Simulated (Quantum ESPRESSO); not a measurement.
Cs$_{2}$NaAlF$_{6}$, space group Fm-3m (No. 225):

```xyz
10
Lattice="0.0000 4.3751 4.3751 4.3751 0.0000 4.3751 4.3751 4.3751 0.0000" Properties=species:S:1:pos:R:3 pbc="T T T"
Cs     6.5627     6.5627     6.5627
Cs     2.1876     2.1876     2.1876
Na     4.3751     4.3751     4.3751
Al     0.0000     0.0000     0.0000
F      1.8621     4.3751     4.3751
F      6.8881     4.3751     4.3751
F      4.3751     1.8621     4.3751
F      4.3751     6.8881     4.3751
F      4.3751     4.3751     1.8621
F      4.3751     4.3751     6.8881
```
The geometry is a computed Materials Project entry, not a measured one. It is Cs2NaAlF6 in Fm-3m; whether this form has been observed was not checked. Stability against distortions was not tested.

| site | Wyckoff letter | site symmetry |
|---|---|---|
| Cs | c | -43m |
| Na | b | m-3m |
| Al | a | m-3m |
| F | e | 4mm |

Cores are frozen. Against all-electron runs on small test molecules, this scheme's |Vzz| missed by −6 to +4 % (−29 % in KF) on F.

Task: Where does symmetry force the field gradient to vanish or to be axial, and what does PBE PAW (JTH datasets; density from pw.x of a modified build of Quantum ESPRESSO, gradients reconstructed from it by a script) give?

Result: 
| site | by symmetry | Vzz (a.u.) | η_Q |
|---|---|---|---|
| Cs | vanishes (cubic site) | 0 | – |
| Na | vanishes (cubic site) | 0 | – |
| Al | vanishes (cubic site) | 0 | – |
| F | axial, η = 0 (an axis of order 3 or more) | 0.784 | 0.00 |
